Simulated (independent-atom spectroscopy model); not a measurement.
Simulated characterisation of Yb₂PbS₄

Density 6.485 g/cm³ (from a DFT-relaxed cell); formula mass 682 g/mol; mass fractions Yb 50.8 %, Pb 30.4 %, S 18.8 %.

**Photon attenuation.** Calculated by the mixture rule from the Elam, Ravel and Sieber tables (narrow beam).

```csv
hν (keV),μ/ρ (cm²/g),half-value layer (mm),photo (%),coherent (%),incoherent (%)
1.9,2351,0.000455,99.6,0.4,0.0
5,527.2,0.00203,98.8,1.2,0.0
8.048,158.2,0.00676,97.1,2.9,0.0
8.77,127.0,0.00842,96.6,3.3,0.0
20,56.10,0.0191,96.8,3.1,0.2
30,19.43,0.0550,94.3,5.2,0.5
80,4.293,0.249,92.3,5.2,2.6
140.5,1.574,0.679,88.0,5.3,6.6
356,0.2138,5.00,54.7,7.2,38.1
374,0.1972,5.42,52.3,7.1,40.6
```

**X-ray fluorescence.** Calculated with the Sherman equation for a thick sample under monochromatic light: primary fluorescence only, ideal detector. Only a fixed set of main lines is modelled (Kα, Kβ; from Sc Lℓ, Lη, Lα, Lβ1-4,6,15, Lγ1-3; from Gd Mα and Mβ, which are rough), and Siegbahn partners within 80 eV are merged at their weighted mean. Lines under 1 keV or 0.3 % are left out.

Conditions: 8.048 keV photons, incidence 60°, take-off 40° from the surface.

| energy (keV) | assignment | relative intensity | depth (μm) |
| --- | --- | --- | --- |
| 1.522 | Yb Mα1,2 | 53.2 | 0.61 |
| 1.570 | Yb Mβ | 8.9 | 0.36 |
| 2.307 | S Kα1,2 | 100.0 | 0.52 |
| 2.347 | Pb Mα1,2 | 73.9 | 0.53 |
| 2.444 | Pb Mβ | 44.7 | 0.56 |
| 2.464 | S Kβ1,3 | 6.9 | 0.57 |

The depth is the 1/e sampling depth of each line in this geometry.

**Electron-excited X-ray lines.** Simulated for a thin foil from relativistic binary-encounter-Bethe cross sections with tabulated yields, Coster-Kronig feeding and branching; no absorption or detector response. Only a fixed set of main lines is modelled (Kα, Kβ; from Sc Lℓ, Lη, Lα, Lβ1-4,6,15, Lγ1-3; from Gd Mα and Mβ, which are rough), and Siegbahn partners within 80 eV are merged at their weighted mean. Lines under 0.5 % are left out.

Conditions: 200 keV beam, spectrum up to 10 keV.

```tsv
energy (keV)	assignment	relative intensity
1.522	Yb Mα1,2	89.7
1.570	Yb Mβ	23.2
2.307	S Kα1,2	100.0
2.347	Pb Mα1,2	43.8
2.444	Pb Mβ	22.6
2.464	S Kβ1,3	6.2
6.545	Yb Lℓ	2.4
7.411	Yb Lα1,2	53.8
7.580	Yb Lη	0.60
8.313	Yb Lβ4	4.4
8.402	Yb Lβ1	22.5
8.456	Yb Lβ6	0.56
8.537	Yb Lβ3	5.8
8.757	Yb Lβ2,15	9.2
9.184	Pb Lℓ	1.4
9.780	Yb Lγ1	4.0
```

**Photoelectron survey.** Simulated without chemical shifts from Dirac-Slater cross sections, dipole angular factors and TPP-2M paths; analyser transmission is flat. The TPP-2M gap parameter is set to 0, which shortens the paths if the solid is an insulator. At this photon energy non-dipole terms are ignored and TPP-2M is extrapolated. Listed are full shells bound by more than 14 eV, with kinetic energy above 150 eV and area above 1 % of the strongest (a doublet is listed only if both partners pass the cuts on binding and kinetic energy, and then whole if its stronger partner passes 1 %); Auger lines and the 2s levels of N, O and F are left out, and shallow levels are bands in real solids.

Conditions: photon energy 5414.7 eV, 90° between source and analyser.

| binding energy (eV) | assignment | relative intensity |
| --- | --- | --- |
| 18.1 | Pb 5d5/2 | 3.0 |
| 20.7 | Pb 5d3/2 | 2.3 |
| 24.1 | Yb 5p3/2 | 3.8 |
| 30.3 | Yb 5p1/2 | 2.2 |
| 52.0 | Yb 5s | 2.6 |
| 83.3 | Pb 5p3/2 | 4.9 |
| 106.4 | Pb 5p1/2 | 2.7 |
| 136.9 | Pb 4f7/2 | 4.6 |
| 141.7 | Pb 4f5/2 | 3.8 |
| 147.0 | Pb 5s | 2.5 |
| 162.5 | S 2p3/2 | 1.7 |
| 163.6 | S 2p1/2 | 0.89 |
| 182.4 | Yb 4d5/2 | 20.6 |
| 191.2 | Yb 4d3/2 | 15.5 |
| 230.9 | S 2s | 10.1 |
| 339.7 | Yb 4p3/2 | 29.6 |
| 388.7 | Yb 4p1/2 | 16.1 |
| 412.2 | Pb 4d5/2 | 23.7 |
| 434.3 | Pb 4d3/2 | 17.9 |
| 480.5 | Yb 4s | 14.6 |
| 643.5 | Pb 4p3/2 | 24.0 |
| 761.9 | Pb 4p1/2 | 12.0 |
| 891.8 | Pb 4s | 9.7 |
| 1528.0 | Yb 3d5/2 | 92.9 |
| 1576.0 | Yb 3d3/2 | 68.3 |
| 1950.0 | Yb 3p3/2 | 98.2 |
| 2173.0 | Yb 3p1/2 | 48.9 |
| 2398.0 | Yb 3s | 36.7 |
| 2472.0 | S 1s | 100.0 |
| 2484.0 | Pb 3d5/2 | 83.5 |
| 2586.0 | Pb 3d3/2 | 60.4 |
| 3066.0 | Pb 3p3/2 | 53.6 |
| 3554.0 | Pb 3p1/2 | 20.8 |
| 3851.0 | Pb 3s | 13.2 |
